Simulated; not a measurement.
## Bi₂Se₃ — quadrupolar parameters

The cell is a Materials Project structure (computed, not necessarily an observed phase), its atoms then relaxed with PBE in this cell.

```
Bi Se
1.0
     2.09568    1.20994    9.97623
    -2.09568    1.20994    9.97623
     0.00000   -2.41989    9.97623
Bi Se
2 3
Direct
  0.39818 0.39818 0.39818
  0.60182 0.60182 0.60182
  0.00000 0.00000 0.00000
  0.21632 0.21632 0.21632
  0.78368 0.78368 0.78368
```

Atom numbers follow the list; atoms alike are taken as one site, whose name carries the number of the first.

Computed with an electronic-structure code: DFT, LDA, plane waves and PAW, scalar-relativistic, 420 eV cutoff, Γ-centred 8×8×8 k-points, Fermi–Dirac smearing 0.02 eV.

C_Q = eQV_zz/h, which is 24.18 MHz for Q = 1 b and V_zz = 10²¹ V/m²; η = (V_xx − V_yy)/V_zz.

209Bi: I = 9/2, Q = -516.0 mb. Q values from Pyykkö, Mol. Phys. 116, 1328 (2018).

(1) Give the quadrupolar parameters of the distinct sites.

Results:

(1) 

| site | atoms (order as listed) | first shell | V_xx, V_yy, V_zz (10²¹ V/m²) | η | C_Q (MHz) |
| --- | --- | --- | --- | --- | --- |
| Bi | 1, 2 | 6 Se at 2.88–3.10 Å | -0.16, -0.16, 0.33 | 0.00 | -4.08 |
| Se3 | 3 | 6 Bi at 3.10 Å | -3.49, -3.49, 6.97 | 0.00 | – |
| Se4 | 4, 5 | 3 Bi at 2.88 Å | 1.52, 1.52, -3.04 | 0.00 | – |

An axis of threefold or higher order runs through Bi, Se3 and Se4, so V_zz lies along it and η is zero.

Se has no stable isotope with a ground-state quadrupole moment in the table, so no C_Q is given.

Spin–orbit coupling is left out, which by the program's warning shifts gradients at and beside heavy atoms such as Bi by some per cent, and by up to a factor of two. With a gap of 0.3 eV on this mesh, small gradients can still move by 0.1 × 10²¹ V/m² or more as the k-mesh gets denser.

Hardware: 4 threads of Intel Xeon 6975P-C (Granite Rapids) (x86_64; 16 cores open to the job, memory cap 8.0 GiB, no GPU), a shared host with a load of 0.4 a core. Wall time 5 s, CPU time 17 s, peak memory 0.78 GiB.
